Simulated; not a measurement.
An input:

Input:
```yaml
crystal:
  lattice:
    - [5.0349143834, 0.0, 0.0]
    - [0.0, 5.8960577445, 0.0]
    - [-0.1075711323, 0.0, 5.0684849647]
  atoms:
    - { symbol: Cd, position: [0.5, 0.6926097394, 0.75] }
    - { symbol: Cd, position: [0.5, 0.3073902606, 0.25] }
    - { symbol: W, position: [0.0, 0.1781798319, 0.75] }
    - { symbol: W, position: [0.0, 0.8218201681, 0.25] }
    - { symbol: O, position: [0.7985013696, 0.095987948, 0.050236295] }
    - { symbol: O, position: [0.2014986304, 0.904012052, 0.949763705] }
    - { symbol: O, position: [0.2014986304, 0.095987948, 0.449763705] }
    - { symbol: O, position: [0.7985013696, 0.904012052, 0.550236295] }
    - { symbol: O, position: [0.758195459, 0.369537606, 0.6150794166] }
    - { symbol: O, position: [0.241804541, 0.630462394, 0.3849205834] }
    - { symbol: O, position: [0.241804541, 0.369537606, 0.8849205834] }
    - { symbol: O, position: [0.758195459, 0.630462394, 0.1150794166] }
kpoints:
  mp_grid: { grid: [6, 5, 6] }
hamiltonian:
  xc: r2scan
  pseudopotentials: { kind: paw }
scf:
  occupations: { method: gaussian, width: 0.01 }
relax:
  f_tol: 0.002
  max_steps: 60
  cell: { stress_tol: 0.015 }
output: { eigenvalues: true }
```

Question: How many symmetry operations and irreducible k-points will the run report?

Answer: 4 operations, 60 of 180 k-points.

Question: With a cutoff of 500 eV, how many plane waves at Γ?

Answer: 3813.

It took around 4 core-minutes (rough) on shared server cores.

Space group P2/c. The first step of the workflow began from a Materials Project structure, measured or hypothetical; the Crystallography Open Database files this formula in space group No. 13, but the cells were not matched. Whether it is the stable phase at ambient conditions was not checked. The cell was relaxed with r²SCAN under the symmetry of its start; whether a distortion lowers the energy is not shown. The run is not spin-polarised. No Hubbard U is applied. Spin–orbit coupling is left out wherever it is not named.

Potentials: the later of the program's two PAW sets.

The program is a plane-wave DFT code.
